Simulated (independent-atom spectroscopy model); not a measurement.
# Electron backscattering and penetration of Zr₆Al₁₆Pt₇

Material: Zr₆Al₁₆Pt₇, density 8.082 g/cm³ (from a DFT-relaxed cell). Monte Carlo simulation with 6000 electron tracks, free-atom Dirac elastic cross sections and the Joy-Luo stopping power; no straggling, secondaries or channelling.

Beam tilt 70° from the normal.

```
beam (keV)  backscatter coefficient  mean exit energy / beam energy  depth holding 99 % of tracks (nm)  median deposition depth (nm)  radius holding 90 % of exits (nm)
         2                     0.59                            0.76                                 33                           6.5                                 20
         5                     0.61                            0.80                                120                            27                                 72
        10                     0.64                            0.82                                350                            80                                200
```

Run: 0.40 s of CPU time on 1 thread of Intel(R) Xeon(R) Processor @ 2.60GHz (shared host), peak memory 0.87 GiB.
